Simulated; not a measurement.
# K2HgO2 (space group I4/mmm), scan of one atom of the cell

Relaxed K2HgO2 (space group I4/mmm):

```xyz
5
Lattice="-1.9451 1.9451 6.9324 1.9451 -1.9451 6.9324 1.9451 1.9451 -6.9324" Properties=species:S:1:pos:R:3 pbc="T T T"
K      0.0000     0.0000     9.2823
K      0.0000     0.0000     4.5826
Hg     0.0000     0.0000     0.0000
O      0.0000     0.0000    11.9033
O      0.0000     0.0000     1.9616
```

In each cell atom 5 (O, nearest neighbour Hg at 1.962 Å; its periodic images, 3.9 Å or more away, move with it) moves by s·(0.000, 0.000, 1.000) (along Cartesian z), the rest being held.

Method: PBEsol (plane waves to 420 eV, PAW, scalar-relativistic). k mesh 10×10×10 (Γ-centred), Fermi-Dirac smearing 0.05 eV. E stands for the smeared free energy. Stress and pressure are positive under compression. F∥ is the force on the atom along that direction. K2HgO2 was relaxed with its symmetry unable to fall. Spin-orbit coupling is left out, though Hg is heavy. ΔE is measured from the undisplaced structure.

```json
[
 {"s (Å)": "-0.200", "ΔE (meV/cell)": "589", "F∥ (eV/Å)": "6.987", "P (GPa)": "5.7"},
 {"s (Å)": "-0.160", "ΔE (meV/cell)": "351", "F∥ (eV/Å)": "5.013", "P (GPa)": "4.1"},
 {"s (Å)": "-0.120", "ΔE (meV/cell)": "184", "F∥ (eV/Å)": "3.382", "P (GPa)": "2.8"},
 {"s (Å)": "-0.080", "ΔE (meV/cell)": "76", "F∥ (eV/Å)": "2.034", "P (GPa)": "1.7"},
 {"s (Å)": "-0.040", "ΔE (meV/cell)": "18", "F∥ (eV/Å)": "0.921", "P (GPa)": "0.7"},
 {"s (Å)": "0.000", "ΔE (meV/cell)": "0", "F∥ (eV/Å)": "0.000", "P (GPa)": "0.0"},
 {"s (Å)": "0.040", "ΔE (meV/cell)": "16", "F∥ (eV/Å)": "-0.760", "P (GPa)": "-0.6"},
 {"s (Å)": "0.080", "ΔE (meV/cell)": "59", "F∥ (eV/Å)": "-1.389", "P (GPa)": "-1.1"},
 {"s (Å)": "0.120", "ΔE (meV/cell)": "125", "F∥ (eV/Å)": "-1.910", "P (GPa)": "-1.4"},
 {"s (Å)": "0.160", "ΔE (meV/cell)": "211", "F∥ (eV/Å)": "-2.345", "P (GPa)": "-1.6"},
 {"s (Å)": "0.200", "ΔE (meV/cell)": "312", "F∥ (eV/Å)": "-2.713", "P (GPa)": "-1.8"}
]
```

What the scan shows:

The energy at s = 0.200 Å comes out as 312 meV/cell and the force along the line at s = -0.200 Å is 6.99 eV/Å. The force constant k = d²E/ds² at s = 0 (finite differences) is 20.9 eV/Å². Symmetry of the curve: not even: the negative side lies higher at ±0.200 Å. Shape of the curve: a single well with its minimum at or next to zero displacement. Harmonic estimate at the end of the scan: ½ks² = 418 meV/cell against the computed 312 meV/cell, so the well is softer than harmonic there.

(A displaced cell: forces are minus the slopes of the energy, force constants its curvatures, and phonons follow from these.)
